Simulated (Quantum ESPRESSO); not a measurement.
## Band energies of CdCl2 monolayer

```
CdCl2
1.0
    3.81564     0.00000     0.00000
   -1.90782     3.30445     0.00000
    0.00000     0.00000    15.90000
Cl Cd
2 1
Cartesian
  1.90782   1.10148   1.42938
  0.00000   2.20296  -1.42938
  0.00000   0.00000   0.00000
```

PBEsol (Quantum ESPRESSO, PseudoDojo norm-conserving, 102 Ry, no spin-orbit coupling); path ΓMKΓ; energies in eV from the valence-band maximum.

```
k (1/Å)  point  band 13  band 14  band 15  band 16  band 17  band 18  band 19  band 20
-------  -----  -------  -------  -------  -------  -------  -------  -------  -------
0.00         Γ    -0.71    -0.61    -0.61     0.00     0.00     4.00     6.11     8.21
0.11              -0.71    -0.68    -0.64    -0.08    -0.01     4.09     6.23     8.24
0.32              -1.20    -0.82    -0.64    -0.49    -0.03     4.65     6.92     8.03
0.53              -1.87    -1.12    -1.06    -0.38    -0.06     5.05     7.07     8.58
0.74              -2.47    -1.39    -1.28    -0.24    -0.07     4.95     7.00     9.11
0.95         M    -2.73    -1.49    -1.32    -0.19    -0.07     4.84     6.97     9.22
1.17              -2.60    -1.72    -1.38    -0.25    -0.18     5.08     7.43     9.15
1.39              -2.26    -2.05    -1.68    -0.36    -0.25     5.40     8.28     8.67
1.50         K    -2.12    -2.12    -1.81    -0.31    -0.31     5.43     8.52     8.52
1.60              -2.18    -2.11    -1.70    -0.37    -0.25     5.41     8.42     8.55
1.80              -2.22    -1.93    -1.28    -0.45    -0.17     5.34     8.16     8.37
2.00              -1.86    -1.64    -0.91    -0.39    -0.22     5.24     7.83     8.07
2.20              -1.29    -1.25    -0.66    -0.35    -0.19     4.89     7.35     7.83
2.40              -0.86    -0.74    -0.65    -0.22    -0.04     4.31     6.50     8.22
2.60         Γ    -0.71    -0.61    -0.61     0.00     0.00     4.00     6.11     8.21
```

The PBEsol gap is direct, 4.00 eV at Γ. The valence-band maximum lies 7.92 eV below the vacuum level.

Spin-orbit splittings are left out.

Geometry relaxed with PBEsol.

This is a model layer cut from the bulk structure; whether it is stable on its own was not checked.
